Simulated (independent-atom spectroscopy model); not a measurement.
Calculated for a thin film: kinematic factor at the mean atomic weight, Rutherford cross section in the laboratory frame with L'Ecuyer screening, area = atoms × cross section. Energy loss, isotope splitting and nuclear resonances are left out, resolution is ideal, and atoms about as light as the ion give no peak. Conditions: 0.3 MeV ¹H ions, scattering angle 170°.

Problem. Which composition gives this spectrum?

| energy (keV) | relative intensity |
| --- | --- |
| 243.0 | 5.5 |
| 276.0 | 5.5 |
| 291.1 | 100.0 |

In this model the signal per atom, relative to the largest, is 0.0275 for the peak at 243.0, 0.164 for the peak at 276.0, 1.00 for the peak at 291.1.

A. Cs₂Ti₃F₆
B. Cs₃TiF₆
C. CsTiF₄
D. Cs₂TiF₆

Solution. B. Assignments: 243.0 F, 276.0 Ti, 291.1 Cs. Intensity over signal per atom gives F 5.5/0.0275 ≈ 200, Ti 5.5/0.164 ≈ 33, Cs 100.0/1.00 ≈ 100, in the ratio 6 : 1 : 3.
